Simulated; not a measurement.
Here is the system:

GeTe (alpha-GeTe type, space group R3m)

```xyz
4
Lattice="4.2266 2.4402 7.2798 -2.1133 1.2201 3.6399 0.0000 -2.4402 3.6399" Properties=species:S:1:pos:R:3 pbc="T T T"
Ge     0.0000     0.0000     2.5578
Ge     2.1133     1.2201     6.1977
Te     0.0000     0.0000     8.3620
Te     2.1133     1.2201    12.0019
```

In this cell atom 3 (Te, nearest neighbour Ge at 2.852 Å; its periodic images, 4.2 Å or more away, move with it) is moved by s towards the nearest neighbour, unit vector (0.741, -0.428, 0.517); all other atoms and the cell stay fixed.

Method: PBE (plane waves to 420 eV, PAW, scalar-relativistic). k mesh 4×8×8 (Γ-centred), Fermi-Dirac smearing 0.05 eV. The energy includes the smearing's −TS. GeTe was relaxed with its symmetry unable to fall. Spin-orbit coupling is left out, though Te is heavy. The zero of ΔE is the undisplaced structure.

The scan covers s from -0.290 to 0.290 Å in 11 points.

### Question
Is this a single well or a double well?

### Answer
A single well with its minimum at or next to zero displacement.

### Question
Is the energy the same for displacements of ±0.290 Å, and if not, which side lies higher?

### Answer
Not even: the positive side lies higher at ±0.290 Å. With its periodic images moving along, the atom's site symmetry in this cell is m.

### Question
What is the energy change at s = 0.290 Å?

### Answer
206.1 meV/cell.

### Question
What force acts on the atom along the line at s = -0.290 Å?

### Answer
0.774 eV/Å.

(A displaced cell: forces are minus the slopes of the energy, force constants its curvatures, and phonons follow from these.)
